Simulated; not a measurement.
TiB:
```yaml
crystal:
  lattice:
    - [2.98796, 0.00000, 0.00000]
    - [-1.49398, 2.58765, 0.00000]
    - [0.00000, 0.00000, 32.00000]
  atoms:
    - { symbol: B, position: [0.33333, 0.66667, 0.50000] }
    - { symbol: B, position: [0.66667, 0.33333, 0.50000] }
    - { symbol: Ti, position: [0.00000, 0.00000, 0.54838] }
    - { symbol: Ti, position: [0.00000, 0.00000, 0.45162] }
```
The layer is periodic in x and y and isolated along z.

Relaxed with r²SCAN+D4. Special points in fractions of this cell's reciprocal vectors: Γ (0.000, 0.000, 0.000); M (0.500, 0.000, 0.000); K (0.333, 0.333, 0.000).

### Question
List the band energies nearest the Fermi level at these points for DFT-r²SCAN+D4 with PAW potentials.

### Answer
In eV from the Fermi level; about four levels below and three above (degenerate sets whole), none deeper than 8.9 eV; points with the same levels are listed once.

| k | below | above |
|---|---|---|
| Γ | -2.03 -2.03 -0.32 -0.21 | 0.77 0.77 0.88 0.88 |
| M | -4.32 -3.21 -3.03 -1.70 | 0.50 0.56 1.87 |
| K | -2.65 -2.65 -0.06 -0.06 | 0.40 0.40 2.15 |

Space group P6/mmm (hexagonal MBene M2B2-type). The layer was typed in or built on a layer type; whether it exists free-standing was not checked. The cell was relaxed with r²SCAN+D4 under the symmetry of its start; its stability against distortions is not shown here. No spin polarisation was allowed.

Potentials: the later of the program's two PAW sets.
